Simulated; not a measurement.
Level of theory: DFT, PBEsol, scalar-relativistic, no spin polarisation; plane waves to 600 eV with PAW datasets, Γ-centred 6×6×4 mesh, 0.05 eV Gaussian smearing; PAW files: the program's generated set soft_2.

A crystal of composition XSe, relaxed at this level of theory, gives this pattern between 10° and 80°.

Cu Kα1 powder pattern (kinematic, no thermal factors).
```
2θ (°)  relative intensity
 21.78                  12
 22.19                   1
 24.76                 100
 31.29                  57
 38.94                  39
 40.06                  29
 44.40                   9
 45.05                  12
 46.69                  19
 50.77                  15
 57.10                  11
 60.51                  22
 61.33                   9
 62.37                  17
 65.78                  14
 70.52                   7
 71.28                  11
 73.53                   5
 74.80                   3
 75.07                   5
```

Which lattice and cell does the pattern come from?

Hexagonal, space group P6_3/mmc (No. 194), a = 4.622 Å, b = 4.622 Å, c = 8.154 Å, α = 90.00°, β = 90.00°, γ = 120.00°. The line positions fix the lattice at most, not the space group, and lines under 1 % of the strongest aren't listed; this is the group of the computed cell.

The calculation on XSe, where X is one element, gave:

```yaml
Band_gap: 1.66 eV
Smallest_direct_gap: 1.66 eV
Formation_energy_from_the_elements_0_K_uncorrected: -1.87 eV/atom
Bulk_modulus_Birch–Murnaghan: 36 GPa
Pressure_derivative_B0′: 4.0
```

Sites: X on 2c, Se on 2a.

Which element is X?
A. Th
B. Ac
C. Fr
D. Ra

D. X is Ra, so the compound is RaSe.

This is a trial structure: the heavier alkaline earths' oxides and chalcogenides take the rock-salt structure.

Semilocal functionals underestimate band gaps, commonly by a third or more. Spin–orbit coupling, which matters for such heavy elements, is left out.

Wall-clock times with 4 atoms in the input, where recorded: PBEsol fixed-volume relaxation (4 runs), 8.7 to 13 s each; PBEsol single point, 25 s. They ran on 4 threads of Arm Neoverse V2. Launch command: `dft run input.yaml --threads 4 --pin off --max-ram 4096MiB --backend cpu --events-out ev --progress --plain --runs-dir out`. The times give a sense of scale, and aren't a controlled comparison. The hosts were shared, so the times are rough. The program was a development build.
